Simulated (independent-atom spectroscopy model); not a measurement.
**X-ray reflectivity of VO₂ / Cu / MoSe₂ / SrTiO₃**

Calculated: specular X-ray reflectivity by Parratt recursion with Névot-Croce roughness and Henke factors; no beam divergence or background; θ is the grazing angle of incidence, not 2θ. Photon energy 8047.8 eV; layers from the top.

```tsv
layer	density (g/cm³)	thickness (nm)	roughness of its top (nm)
VO₂	4.14	21.6	0.14
Cu	7.72	11.2	0.47
MoSe₂	6.19	33.8	0.8
SrTiO₃	5.12	substrate	0.67
```

| θ (°) | log₁₀ R |
| --- | --- |
| 0.06 | -0.01 |
| 0.07 | -0.01 |
| 0.08 | -0.01 |
| 0.09 | -0.02 |
| 0.1 | -0.02 |
| 0.11 | -0.02 |
| 0.12 | -0.02 |
| 0.13 | -0.03 |
| 0.14 | -0.03 |
| 0.15 | -0.03 |
| 0.16 | -0.03 |
| 0.17 | -0.04 |
| 0.18 | -0.04 |
| 0.19 | -0.04 |
| 0.2 | -0.05 |
| 0.21 | -0.05 |
| 0.22 | -0.06 |
| 0.23 | -0.07 |
| 0.24 | -0.07 |
| 0.25 | -0.08 |
| 0.26 | -0.10 |
| 0.27 | -0.12 |
| 0.28 | -0.15 |
| 0.29 | -0.20 |
| 0.3 | -0.29 |
| 0.31 | -0.51 |
| 0.32 | -1.14 |
| 0.33 | -0.97 |
| 0.34 | -0.49 |
| 0.35 | -0.40 |
| 0.36 | -0.38 |
| 0.37 | -0.43 |
| 0.38 | -0.57 |
| 0.39 | -0.80 |
| 0.4 | -1.10 |
| 0.41 | -1.49 |
| 0.42 | -1.85 |
| 0.43 | -1.65 |
| 0.44 | -1.43 |
| 0.45 | -1.36 |
| 0.46 | -1.35 |
| 0.47 | -1.35 |
| 0.48 | -1.36 |
| 0.49 | -1.42 |
| 0.5 | -1.57 |
| 0.51 | -1.78 |
| 0.52 | -1.96 |
| 0.53 | -2.01 |
| 0.54 | -2.02 |
| 0.55 | -2.12 |
| 0.56 | -2.33 |
| 0.57 | -2.61 |
| 0.58 | -2.84 |
| 0.59 | -2.98 |
| 0.6 | -3.16 |
| 0.61 | -3.18 |
| 0.62 | -2.75 |
| 0.63 | -2.39 |
| 0.64 | -2.17 |
| 0.65 | -2.06 |

The reflectivity stays below one half from 0.31° on. Away from its ends the grid shows 3 minima deeper than 0.02 in log₁₀ R, and log₁₀ R is -2.1 at 0.65°.
